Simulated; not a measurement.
Relaxed SnSe (rock salt):

```
CELL_PARAMETERS angstrom
      0.00000     3.03044     3.03044
      3.03044     0.00000     3.03044
      3.03044     3.03044     0.00000
ATOMIC_POSITIONS crystal
  Sn 0.50000 0.50000 0.50000
  Se 0.00000 0.00000 0.00000
```

A phonon eigenvector at Γ is frozen into this cell: atom i moves by Q times the vector below, so Q is the largest atomic displacement, in Å. The cell is held. It is one choice among 3 degenerate patterns.

| atom | x | y | z |
|---|---|---|---|
| Sn1 | 0.000 | 0.000 | 0.665 |
| Se2 | 0.000 | 0.000 | -1.000 |

All values below come from PBE (plane waves to 420 eV, PAW, scalar-relativistic). k mesh 9×9×9 (Γ-centred), Fermi-Dirac smearing 0.05 eV. E stands for the smeared free energy. With partly filled bands, energies and forces of such displacements shift with the k mesh and the smearing. At this level the bands of SnSe touch or barely overlap. SnSe was relaxed with its symmetry unable to fall. The relaxation of SnSe began in P3_121 and ended in this group. This is one of several known forms of SnSe; the measured ambient cells at hand have space group No. 62. The zero of ΔE is the undisplaced structure. The last digit holds for this mesh only.

```json
[
 {"Q (Å)": "-0.1100", "ΔE (meV/cell)": "withheld"},
 {"Q (Å)": "-0.0917", "ΔE (meV/cell)": "0.12"},
 {"Q (Å)": "-0.0733", "ΔE (meV/cell)": "-0.38"},
 {"Q (Å)": "-0.0550", "ΔE (meV/cell)": "-0.41"},
 {"Q (Å)": "-0.0367", "ΔE (meV/cell)": "-0.25"},
 {"Q (Å)": "-0.0183", "ΔE (meV/cell)": "-0.07"},
 {"Q (Å)": "0.0000", "ΔE (meV/cell)": "0.00"},
 {"Q (Å)": "0.0183", "ΔE (meV/cell)": "-0.07"},
 {"Q (Å)": "0.0367", "ΔE (meV/cell)": "-0.25"},
 {"Q (Å)": "0.0550", "ΔE (meV/cell)": "-0.41"},
 {"Q (Å)": "0.0733", "ΔE (meV/cell)": "-0.38"},
 {"Q (Å)": "0.0917", "ΔE (meV/cell)": "0.12"},
 {"Q (Å)": "0.1100", "ΔE (meV/cell)": "withheld"}
]
```

### Question
Fit an even polynomial form (powers 2, 4) to the given rows and predict ΔE at Q = 0.1100.

### Answer
Least squares on the 11 given rows: ΔE = (-220.9)·Q² + (27960)·Q⁴, in meV/cell with Q in Å; root-mean-square residual 0.002 meV/cell. At 0.1100 the fit gives 1.42 meV/cell; the calculation gives 1.39 meV/cell, so the extrapolation is off by 0.03 (+2.2 %). The quadratic term alone would give -2.67 meV/cell: it is negative, as the undisplaced cell is unstable along this move.

(A displaced cell: forces are minus the slopes of the energy, force constants its curvatures, and phonons follow from these.)
